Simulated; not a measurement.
# How far is this P2O5 from the hull?

Computed with DFT PBE, scalar-relativistic, plane waves, PAW. Settings: cutoff 420 eV, Γ-centred meshes spaced at most about 0.3 Å⁻¹ (2π included), Gaussian smearing. No spin polarisation.

Energies over the elements count from the elements' standard structures at the same level (O₂ as a molecule), with no fitted energy shifts. The references include black phosphorus.

These are static total energies at zero pressure. No dispersion correction is applied, so the spacing and binding between layers, chains or molecules are poorly described (C2), and this can change margins and order among such cells. The reference form of P is held partly by dispersion forces, which this level lacks.

The competitors are the elements and 2 reference phases of this chemical system (from databases or known types: P2O3, P2O5), relaxed at the same level; some compounds that the Crystallography Open Database lists (P2O9, P4O7) aren't among them, so the margin is a lower bound.

The candidate was reached from: a relaxed cell, shaken at random and relaxed again.

```cif
data_structure
_symmetry_space_group_name_H-M 'C2'
_symmetry_Int_Tables_number 5
_cell_length_a 8.3062
_cell_length_b 4.4809
_cell_length_c 6.3879
_cell_angle_alpha 90.000
_cell_angle_beta 119.107
_cell_angle_gamma 90.000
_cell_volume 207.73
loop_
_atom_site_label
_atom_site_type_symbol
_atom_site_symmetry_multiplicity
_atom_site_Wyckoff_symbol
_atom_site_fract_x
_atom_site_fract_y
_atom_site_fract_z
_atom_site_occupancy
P1 P 4 c 0.79519 0.00990 0.38549 1
O1 O 4 c 0.71878 0.87188 0.15082 1
O2 O 2 b 0.00000 0.14822 0.50000 1
O3 O 4 c 0.18321 0.79425 0.39843 1
```

Question: Where does it stand against these competitors?

Answer: Not the lowest form: another structure of the same formula lies lower. Its formation energy is -1.908 eV/atom. The lowest competing phase at this composition is this:

```csv
phase,space group,source,share of atoms,ΔE_f (eV/atom)
P2O5,Fdd2 (No. 43),COD,1.0000,-1.931
```

The candidate lies 23 meV/atom above this phase. Its margin to the true hull is at least that. The candidate matches no cell in the subsets of the Crystallography Open Database and the Materials Project at hand. That margin is within the range where metastable phases are often made. Checks: phonons real on a 2×2×1 q mesh, imaginary between its points (to 76i cm⁻¹, which can come from the interpolation).
